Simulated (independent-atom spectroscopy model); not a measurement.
## Microprobe k-ratios of LiTi₂O₄

Material: LiTi₂O₄, density 3.749 g/cm³ (from a cell in the Crystallography Open Database). k-ratios are calculated against notional pure-element standards by Monte Carlo with 8000 tracks; absorption is included, secondary fluorescence is not, and H to Be give no line. Absorption of lines under 1 keV comes from tables that are poor there, so their k-ratios are uncertain by tens of per cent; lines near an edge of the matrix are ill-defined too.

Beam 20 keV at normal incidence, take-off angle 52.5°.

| line | mass share (%) | k-ratio | k / mass fraction | escaping fraction | mean depth (nm) |
| --- | --- | --- | --- | --- | --- |
| Ti Kα | 57.5 | 0.529 | 0.92 | 0.97 | 720 |
| O Kα | 38.4 | 0.0612 | 0.16 | 0.08 | 880 |

Run: 0.87 s of CPU time on 1 thread of Intel(R) Xeon(R) Processor @ 2.60GHz (shared host), peak memory 0.87 GiB. The time includes the standards where they had not yet been cached.
